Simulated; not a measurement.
CoIrN2 in space group R-3m (No. 166; Co on 3b, Ir on 3a, N on 6c), the unnamed program at the r²SCAN level (PAW), all energies at zero smearing, with the estimated change up to a 700 eV cutoff added, with one set of potentials and settings (totals compare only within such a set). Cell of 4 atoms (1 Co, 1 Ir, 2 N): -17848.647 eV.

| element | reference phase | E (eV/atom) |
|---|---|---|
| Co | Fm-3m, 1 atoms in the cell, spin-polarised | -5131.5584 |
| Ir | Fm-3m, 1 atoms in the cell | -11948.7272 |
| N | Pa-3, 8 atoms in the cell | -384.8315 |

Formation energy per atom, worked out: (-17848.647 − 1×(-5131.5584) − 1×(-11948.7272) − 2×(-384.8315))/4 = 0.325 eV/atom (31 kJ per mol of atoms), at 0 K, without zero-point energy or fitted corrections.

The start of the workflow was typed in or built on a structure type; neither database checked (COD, Materials Project) lists it. Whether it is the stable phase at ambient conditions was not checked. The cell was relaxed with r²SCAN under the symmetry of its start; its stability against distortions is not shown here. Magnetic state: ferromagnetic, the only order run, not a proven ground state. Its formation energy is positive at this level, so the cell may be metastable or incomplete. Other orbital occupations within this spin state were not tried. No Hubbard U is applied. The references are the lowest solids computed at this level, not always the standard phases (solids in place of the gases). Scalar-relativistic: spin–orbit coupling is off unless named, which matters more the heavier the elements.

Potentials: the later of the program's two PAW sets.
